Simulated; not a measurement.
Relaxed-ion elastic tensor of SrTe (rock salt, Fm-3m) in GPa (Voigt order), DFT-LDA with PAW potentials; density 5.14 g/cm³, 34.74 Å³ per atom.

```
96.7  10.7  10.7   0.0   0.0   0.0
10.7  96.7  10.7   0.0   0.0   0.0
10.7  10.7  96.7   0.0   0.0   0.0
 0.0   0.0   0.0  15.5   0.0   0.0
 0.0   0.0   0.0   0.0  15.5   0.0
 0.0   0.0   0.0   0.0   0.0  15.5
```

Is the crystal mechanically stable?

Yes: the smallest eigenvalue of C is 15.5 GPa.

Work out the Voigt, Reuss and Hill averages.

K_V = 39.3, K_R = 39.3, K_H = 39.3; G_V = 26.5, G_R = 20.9, G_H = 23.7 GPa.

Give Young's modulus, Poisson's ratio, Pugh's ratio and the universal anisotropy index.

E = 9KG/(3K + G) = 59.2 GPa; ν = 0.25; K/G = 1.66 (near the Pugh limit of 1.75, no verdict); A_U = 5G_V/G_R + K_V/K_R − 6 = 1.35.

Estimate the sound speeds and the Debye temperature.

v_l = √((K + 4G/3)/ρ) = 3710 m/s, v_t = √(G/ρ) = 2150 m/s, mean 2380 m/s; Θ = (h/k)(3n/4πV)^(1/3) v_m = 217 K.

Give the Zener ratio and Young's modulus along [100], [110] and [111].

A = 2C44/(C11 − C12) = 0.36; 1/E = S11 − 2(S11 − S12 − S44/2)Γ with Γ = 0, 1/4, 1/3 gives 94.5, 48.0, 41.2 GPa.

The cell was relaxed with LDA under the symmetry of its start; of distortions, only those at the zone centre were tested. Spin–orbit coupling is left out wherever it is not named.

Potentials: the later of the program's two PAW sets.
